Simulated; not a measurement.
InPd₃N:
```xyz
5
Lattice="4.1795 0.0000 0.0000 0.0000 4.1795 0.0000 0.0000 0.0000 4.1795" Properties=species:S:1:pos:R:3 pbc="T T T"
In     0.0000     0.0000     0.0000
Pd     0.0000     2.0897     2.0897
Pd     2.0897     0.0000     2.0897
Pd     2.0897     2.0897     0.0000
N      2.0897     2.0897     2.0897
```

Relaxed with r²SCAN. Special points in fractions of this cell's reciprocal vectors: Γ (0.000, 0.000, 0.000); X (0.000, 0.500, 0.000); M (0.500, 0.500, 0.000); R (0.500, 0.500, 0.500).

Task: List the band energies nearest the Fermi level at these points for r²SCAN with spin–orbit coupling in a plane-wave PAW code.

Result: In eV from the Fermi level; about four levels below and three above (degenerate sets whole), none deeper than 8.9 eV; points with the same levels are listed once.

```tsv
k	below	above
Γ	-1.42 -1.42 -1.42 -1.42	0.71 0.71 1.36 1.36
X	-1.30 -1.30 -1.17 -1.17	1.00 1.00 1.34 1.34
M	-0.71 -0.71 -0.43 -0.43	2.72 2.72 3.62 3.62
R	-1.61 -1.61 -1.61 -1.61	0.85 0.85 0.93 0.93 0.93 0.93
```

Space group Pm-3m (anti-perovskite). The start of the workflow was typed in or built on a structure type; neither database checked (COD, Materials Project) lists it. Whether it is the stable phase at ambient conditions was not checked. Symmetry was held in the r²SCAN relaxation; its stability against distortions is not shown here. The run is not spin-polarised.

Potentials: the earlier of the program's two PAW sets. The files were generated under PBE; for other functionals the program regenerates the frozen cores, and for LDA and PBEsol the local potential too.
